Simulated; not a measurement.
**From formation energies to a reaction energy: In2SbN**

These are results of DFT PBE, scalar-relativistic, plane waves, PAW, not measurements. Settings: cutoff 420 eV, Γ-centred meshes spaced at most about 0.3 Å⁻¹, and about 0.25 Å⁻¹ or finer for metals (2π included), Gaussian smearing. No spin polarisation.

The zero of energy is the elements' standard structures at the same level (N₂ as a molecule); no fitted shifts are applied.

These are static total energies at zero pressure. These runs have no spin–orbit coupling, which can matter for Sb.

A trial structure of In2SbN (reached from: random cell; relaxed: space group P4/mmm (No. 123), a = 3.405 Å, c = 8.470 Å) has a formation energy of 0.495 eV/atom. At its composition the lowest mixture among the elements and 7 reference phases computed alike (others may be missing) consists of these:

```csv
phase,source,ΔE_f (eV/atom)
In (solid),element,-0.002
N2 (gas),element,0.000
InSb (F-43m),COD,-0.128
```

The lowest database cell of In (-0.002) lies slightly below the reference, hence the non-zero entry.

Question: Write the balanced decomposition and find its energy per atom, per formula unit and per mole of formula units.

Answer: Balancing In, Sb and N gives 2 In2SbN → 2 In + N2 + 2 InSb. The left side holds 8 atoms, and the products take 2/8 (In), 2/8 (N2) and 4/8 (InSb) of them. The mixture therefore lies at 2/8 × (-0.002) + 2/8 × (0.000) + 4/8 × (-0.128) = -0.065 eV/atom. The reaction energy is -0.065 − (0.495) = -0.560 eV/atom. Times 4 atoms that is -2.240 eV per In2SbN, and times 96.485 it is -216 kJ per mole of In2SbN. Decomposition is downhill, so the trial structure is unstable against this mixture. Entropy of the gas would favour the products further at finite temperature.
